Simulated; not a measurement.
Q: Each is relaxed and computed with PBE in a plane-wave PAW code. Which is the only one with a gap?
A. ZrGe2, P4/mmm (Ge on 2f, Zr on 1b)
B. SrZrO3, R3c (Sr on 6a, Zr on 6a, O on 18b)
C. ZrGe, I4_1md (Zr on 4a, Ge on 4a)
D. ZrB2, P6/mmm (Zr on 1a, B on 2d)

A: B, SrZrO3, R3c (Sr on 6a, Zr on 6a, O on 18b). SrZrO3: gap 3.73 eV (indirect); ZrGe: metal; ZrGe2: metal; ZrB2: metal. Constructed cells (a structure type filled with these elements, in neither database checked): ZrGe, I4_1md (Zr on 4a, Ge on 4a); ZrGe2, P4/mmm (Ge on 2f, Zr on 1b). Typed or built starts, not in the databases checked: SrZrO3, R3c (Sr on 6a, Zr on 6a, O on 18b). All cells were relaxed under the symmetry of their starts (and spin orders); stability against distortions was not tested throughout. Rows with no word on spin ran without spin polarisation. Spin–orbit coupling is left out wherever it is not named.

Potentials: the later of the program's two PAW sets.
